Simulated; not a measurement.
A slice through SnO$_{2}$ (rutile). The slice is one period of a (-1 1 0) plane (indices of the conventional cell) through atoms, with edges u (3.21 Å) and v (6.74 Å, at 90° to u); positions are given as fractions (u, v).

Level of theory: PBEsol (plane waves to 420 eV, PAW, scalar-relativistic). k mesh 6×6×8. Inside the PAW spheres the values are not all-electron values, and peaks at nuclei hang on which shells count as valence. SnO2 was relaxed with its symmetry unable to fall. The relaxation of SnO2 began in Imma and ended in this group.

```
|9975333333579|
|8764444444467|
|6544456654445|
|3334577775433|
|2234678876432|
|1124578875421|
|0013567765310|
|0012456654210|
|0012344443210|
|0012334433210|
|1112456654211|
|1223578875322|
|2234689986432|
|2234789987432|
|2234689986432|
|1223578875322|
|1112456654211|
|0012334433210|
|0012344443210|
|0012456654210|
|0013567765310|
|1124578875421|
|2234678876432|
|3334577775433|
|6544456654445|
|8764444444467|
|9975333333579|
|9985322223589|
```
Scale: ten equal steps from -1.29 (start of '0') to 1.23 (end of '9'), in the order '0123456789'. Values: log₁₀ of the valence density in e/Å³. The map has 13 points along u (one character each, u = 0 at the left) and 28 along v (v = 0 in the bottom row). The scale is logarithmic, as a density can span decades between atoms and voids.

### Question
Locate and name the atoms in the plane.

### Answer
Sn at (0.00, 0.00); Sn at (0.50, 0.50); O at (0.50, 0.81); O at (0.50, 0.19).
